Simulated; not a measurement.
Nb$_{2}$AlB$_{2}$:
```
Nb2AlB2
1.0
    1.57269    -5.81007     0.00000
    1.57269     5.81007     0.00000
    0.00000     0.00000     3.31058
Al Nb B
1 2 2
Cartesian
  0.00000   0.00000   0.00000
  1.57269   1.65005   1.65529
  1.57269  -1.65005   1.65529
  1.57269   3.36491   0.00000
  1.57269  -3.36491   0.00000
```

Relaxed with r²SCAN. Special points in fractions of this cell's reciprocal vectors: Γ (0.000, 0.000, 0.000); Y (-0.500, 0.500, 0.000); C0 (-0.268, 0.732, 0.000); Σ0 (0.268, 0.268, 0.000); Z (0.000, 0.000, 0.500); A0 (0.268, 0.268, 0.500); E0 (-0.268, 0.732, 0.500); T (-0.500, 0.500, 0.500); S (0.000, 0.500, 0.000); R (0.000, 0.500, 0.500).

Problem. List the band energies nearest the Fermi level at these points for the unnamed program at the r²SCAN level (PAW).

Solution. In eV from the Fermi level; about four levels below and three above (degenerate sets whole), none deeper than 8.9 eV; points with the same levels are listed once.

```csv
k,below,above
Γ,-3.61 -3.05 -3.04 -2.62,1.38 1.56 1.59
Y,-3.77 -3.68 -3.24 -2.52,0.04 0.90 1.46
C0,-3.38 -3.28 -3.03 -2.40,0.69 1.32 1.41
Z,-2.34 -0.71 -0.61 -0.58,0.46 2.15 2.42
A0,-4.64 -4.16 -3.53 -2.75,0.20 0.88 1.15
T,-2.94 -0.29 -0.21 -0.17,2.29 3.22 3.51 3.52
S,-3.37 -3.31 -3.17 -2.41,0.69 1.25 1.51
R,-4.47 -4.33 -3.44 -2.76,0.14 0.89 1.20
```

Space group Cmmm. The start of the workflow was typed in or built on a structure type; neither database checked (COD, Materials Project) lists it. Whether it is the stable phase at ambient conditions was not checked. Symmetry was held in the r²SCAN relaxation; its stability against distortions is not shown here. No spin polarisation was allowed. Spin–orbit coupling is left out wherever it is not named.

Potentials: the earlier of the program's two PAW sets. The files were generated under PBE; for other functionals the program regenerates the frozen cores, and for LDA and PBEsol the local potential too.
